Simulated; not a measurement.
Input file for the program:

Input:
```yaml
crystal:
  lattice:
    - [0.0, 3.3224619241, 3.3224619241]
    - [3.3224619241, 0.0, 3.3224619241]
    - [3.3224619241, 3.3224619241, 0.0]
  atoms:
    - { symbol: In, position: [0.0, 0.0, 0.0] }
    - { symbol: Bi, position: [0.75, 0.75, 0.75] }
kpoints:
  mp_grid: { grid: [11, 11, 11] }
  band_path:
    path:
      - [[0.0, 0.0, 0.0], [0.5, 0.0, 0.5], [0.625, 0.25, 0.625]]  # Γ-X-U
      - [[0.375, 0.375, 0.75], [0.0, 0.0, 0.0], [0.5, 0.5, 0.5], [0.5, 0.25, 0.75], [0.5, 0.0, 0.5]]  # K-Γ-L-W-X
    npoints: 18
basis: { xc_grid: 2 }
hamiltonian:
  xc: lda
  pseudopotentials: { kind: paw }
scf:
  n_extra_bands: 8
  convergence: { dr2_threshold: 0.0000000001 }
  occupations: { method: gaussian, width: 0.1 }
checkpoint: { write: metal.run }
output:
  forces: true
  stress: true
  eigenvalues: true
  cutoff_correction: 700 eV
  dos:
    e_range: [-15.0, 12.0]
    de: 0.05
    nscf_kmesh: { grid: [16, 16, 16] }
    projected: { site_lists: { cell: [Bi, In] } }
```

Output (shortened):

```
Pseudopotential: In, paw, valence charge 13
Pseudopotential: Bi, paw, valence charge 15
Functional definition: SPW92
Crystal: 2 atoms, lattice volume = 73.352 Å³
Basis set: ecut = 420 eV, 1459 PW (Γ), exchange–correlation on 64×64×64 points (8 copies of the dense FFT grid, shifted against one another)
Bands: 22, of which v1, the nominal top of the filled ones, is band 14 counted from 1 (13 counted from 0)
Symmetry: 24 space group operations
Space group: F-43m (ITA 216), of the structure as read, at distance tolerance 4.2e-5 Å
k-points: 56 of 1331 (time reversal used)
SCF iter   1: F=—  HF=-17542.947232 eV  |F-HF|=—  |Δ(HF+E_count)|=         —  Δρ=5.64e-3  dr2=1.77e-2  ethr=1.77e-3  ⟨swp⟩=6.8  Hψ=6819  notcnv=0  defer=25
preconditioner: auto → none
SCF iter   2: F=—  HF=-17542.941104 eV  |F-HF|=—  |Δ(HF+E_count)|=   6.13e-3  Δρ=1.34e-3  dr2=7.86e-4  ethr=6.33e-5  ⟨swp⟩=2.4  Hψ=2274  notcnv=0  defer=45
SCF iter   3: F=—  HF=-17542.941302 eV  |F-HF|=—  |Δ(HF+E_count)|=   1.98e-4  Δρ=5.11e-4  dr2=1.08e-4  ethr=2.81e-6  ⟨swp⟩=1.3  Hψ=1094  notcnv=0  defer=45
SCF iter   4: F=—  HF=-17542.941353 eV  |F-HF|=—  |Δ(HF+E_count)|=   5.15e-5  Δρ=4.21e-5  dr2=2.13e-6  ethr=3.84e-7  ⟨swp⟩=1.9  Hψ=1215  notcnv=0  defer=45
SCF iter   5: F=—  HF=-17542.941348 eV  |F-HF|=—  |Δ(HF+E_count)|=   5.15e-6  Δρ=1.59e-5  dr2=2.97e-7  ethr=7.59e-9  ⟨swp⟩=2.0  Hψ=1563  notcnv=0  defer=45
SCF iter   6: F=—  HF=-17542.941348 eV  |F-HF|=—  |Δ(HF+E_count)|=   9.78e-8  Δρ=4.61e-6  dr2=7.27e-9  ethr=1.06e-9  ⟨swp⟩=2.8  Hψ=1814  notcnv=0  defer=45
SCF iter   7: F=-17542.941348 eV  HF=-17542.941348 eV  |F-HF|=3.64e-12  |Δ(HF+E_count)|=  5.68e-10  Δρ=2.66e-7  dr2=4.05e-11  ethr=1.00e-12  ⟨swp⟩=9.7  Hψ=7645  notcnv=0
SCF 1 converged in 7 iterations: F = -17542.941348 eV  dr2 = 4.05e-11
NSCF: frozen V_eff on 110 k-points
NSCF: frozen V_eff on 145 k-points
SCF converged after 7 iterations
Free energy (F): -17542.941348 eV
Harris-Foulkes:  -17542.941348 eV  (|F-HF|=3.64e-12)
Internal energy: -17542.939736 eV  (E = F + TS)
E sigma→0 (E₀):  -17542.940542 eV
Entropy (-TS):   -0.001612 eV (-0.806 meV/atom)
Estimated correction to a cutoff of 700 eV: -0.002354 eV
Fermi energy:    7.218163 eV
--- Per-component energies (eV) ---
  E_band       = -206.200014
  E_kinetic    = 548.102652
  E_local      = -3141.603427  (includes V_loc(G=0)·N_el)
  E_nonlocal   = 931.973603
  E_hartree    = 1146.175939
  E_xc         = -363.563058
  E_vxc        = -245.213848  (∫ρ·V_xc dr)
  E_paw        = -14368.146270  (= ΣΔE_a)
  E_vpaw       = -591.810497  (= ΣTr[D̂ρ^β])
  E_aug_tail   = -0.000491  (compensation charges beyond the density's cutoff)
  E_ewald      = -2296.158336
  E_core_change = 0.279652  (= ΣΔE_core)
  E_smearing   = -0.001612  (= −TS)
  E_closure    = 0.000000  (closes the sum)
  Σ components = -17542.941348   (vs F -17542.941348, Δ=0.00e0)
  [band-id]    e_kinetic+e_local+e_nonlocal+2·e_hartree+e_vxc+e_vpaw+e_augmentation_tail = -206.200130   (vs E_band -206.200014, Δ=-1.16e-4)
--- Forces (eV/Å), atoms counted from 1 ---
  atom   1  In     0.00000000     0.00000000     0.00000000
  atom   2  Bi     0.00000000     0.00000000     0.00000000
  max |Σ_I F_I| component: 5.55e-17 eV/Å
--- Stress (GPa, compression-positive) ---
       -0.000006       0.000000       0.000000
        0.000000      -0.000006       0.000000
        0.000000       0.000000      -0.000006
  P = ⅓ Tr σ =  0.0000 GPa ( 0.000 kbar)
--- Band table (eV; the first three rows and the last of 56) ---
  k-point 0: bands = ["-15.1708", "-15.1708", "-15.1708", "-15.1361", "-15.1361", "-7.3580", "-7.3580", "-7.3580", "-7.2837", "-7.2837", "-4.5945", "5.4672", "7.3203", "7.3203", "7.3203", "10.1416", "10.1416", "10.1416", "12.1928", "15.5706", "15.5706", "15.5706"]
  k-point 1: bands = ["-15.1708", "-15.1706", "-15.1706", "-15.1359", "-15.1359", "-7.3652", "-7.3563", "-7.3563", "-7.2841", "-7.2841", "-4.5305", "4.9314", "7.2008", "7.2008", "7.5218", "10.2279", "10.3017", "10.3017", "12.6892", "14.9318", "14.9318", "15.2503"]
  k-point 2: bands = ["-15.1709", "-15.1700", "-15.1700", "-15.1355", "-15.1355", "-7.3841", "-7.3521", "-7.3521", "-7.2848", "-7.2848", "-4.3490", "3.9222", "6.9321", "6.9321", "7.5680", "10.6452", "10.6452", "10.8121", "13.5015", "14.5290", "14.5290", "15.1091"]
  k-point 55: bands = ["-15.1711", "-15.1692", "-15.1650", "-15.1354", "-15.1314", "-7.4718", "-7.3250", "-7.3240", "-7.2908", "-7.2889", "-3.1995", "1.4416", "4.3502", "4.8451", "10.0164", "10.9855", "11.4847", "12.2243", "15.4852", "16.6093", "17.4553", "18.0601"]
```

Cost: very roughly 30 core-seconds on shared cores.

The first step of the workflow began from a Materials Project structure, measured or hypothetical; the Crystallography Open Database copy checked does not list it. COD files the formula under space group No. 129, so this cell is another polymorph or a model. With In and Bi taken as one species the cell has the higher symmetry Fd-3m, so it may be an ordered model of a mixed-site phase. Its standing as an ambient phase is unchecked. The cell was relaxed with LDA under the symmetry of its start; phonons on a q-mesh show no instability. Spin–orbit coupling is left out wherever it is not named.

Potentials: the later of the program's two PAW sets.

The program is a plane-wave DFT code.
